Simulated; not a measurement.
Values for one crystal, relaxed and computed with plane-wave PAW PBEsol; other levels are named.

* **Volume per atom**: 23.87 Å³
* **Electronic character**: metallic (no gap)
* **Density of states at the Fermi level**: 0.64 states/eV per atom (mean over ±0.08 eV)
* **Zone-centre stability**: no imaginary mode at Γ
* **Pressure derivative B′**: 4.8
* **Gap with spin–orbit coupling**: none (metallic)
* **Elastic constants (relaxed ions, GPa)**: C11 = 29.7, C12 = 50.4, C44 = -25.0

Task: Pick the material that matches.
A) Y, diamond
B) Ga, diamond
C) Rh, diamond
D) Sc, diamond

Result: B, Ga, diamond

Space group Fd-3m (diamond). The start of the workflow was typed in or built on a structure type; neither database checked (COD, Materials Project) lists it. It is not the phase usual at ambient conditions (space group No. 64). The PBEsol relaxation kept the symmetry of its start. At this level the phase is mechanically unstable. The volume moved by -22 % from the start of the relaxation. As this level gives no gap, shear constants depend on the k-mesh and smearing (Fermi–Dirac, 0.1 eV here). Spin–orbit coupling is left out wherever it is not named.

Potentials: the earlier of the program's two PAW sets. The files were generated under PBE; for other functionals the program regenerates the frozen cores, and for LDA and PBEsol the local potential too.
